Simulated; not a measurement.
Task: H in space group P6_3/mmc (No. 194; H on 4f) is relaxed with DFT-PBEsol with PAW potentials. What lattice parameters of the conventional cell result?

Result: a = 3.830 Å, c = 4.976 Å.

Task: Give the free coordinates with the occupied sites.

Result: In one choice of origin and axes:

| atom | site | symmetry | x | y | z |
|---|---|---|---|---|---|
| H | 4f | 3m. | 0.3333 | 0.6667 | 0.1737 |

Task: Is it a metal or does it have a gap at this level?

Result: A gap of 9.13 eV, direct.

The cell was relaxed with PBEsol under the symmetry of its start. The substance is a gas or liquid at ambient conditions; this is its low-temperature solid. A crystal of weakly bound units computed without a dispersion correction: the cell and the soft elastic constants depend strongly on that.

Potentials: the later of the program's two PAW sets.
